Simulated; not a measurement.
**Formation energy of RaS (zincblende structure)**

Level of theory: DFT, PBEsol, scalar-relativistic, no spin polarisation; plane waves to 600 eV with PAW datasets, Γ-centred 8×8×8 mesh, 0.05 eV Gaussian smearing. The datasets are the program's generated set soft_2.

This is a trial structure: the heavier alkaline earths' oxides and chalcogenides take the rock-salt structure.

It takes space group F-43m (No. 216, cubic). The conventional cell has a = 7.139 Å, b = 7.139 Å, c = 7.139 Å, α = 90.00°, β = 90.00°, γ = 90.00°. Around Ra (site symmetry -43m) lie 4 S at 3.09 Å. S (site symmetry -43m) has 4 Ra at 3.09 Å as nearest neighbours. (Shells end 15 % past the nearest neighbour.)

The elements were computed in their standard states with the same datasets, cutoff and functional (metals past bismuth relaxed, though not below 94.5 % of their measured volumes, the rest of the way estimated from pressure and bulk modulus). Absolute energies hang on the potentials; compare differences alone.

Energy of the relaxed cell (2 atoms, smearing extrapolated to zero): -16073.697 eV. Elements, in eV/atom: Ra -15185.392, S -884.892.

Q: What is the formation energy?

A: [-16073.697 − (1 × -15185.392 + 1 × -884.892)] / 2 = -1.71 eV/atom, or -165 kJ per mole of atoms.

The value is for 0 K, without zero-point energy. Uncorrected semilocal values for oxides, chalcogenides and halides often miss by tenths of an eV an atom. A negative value shows stability against the elements alone, not against other compounds or structures.

Formal charges Ra²⁺, S²⁻ balance and leave closed shells on every ion, so a band insulator is expected, and the gap is 2.08 eV.

Kohn–Sham gaps of semilocal functionals lie under measured ones, often by a third or more. These numbers lack spin–orbit coupling.

Timing: 5 of the runs behind this (PBEsol single point; inputs of 2 atoms) took 2 to 8.4 s of wall time each (median 2.1 s), on 4 threads (processor not recorded). The program was a development build.
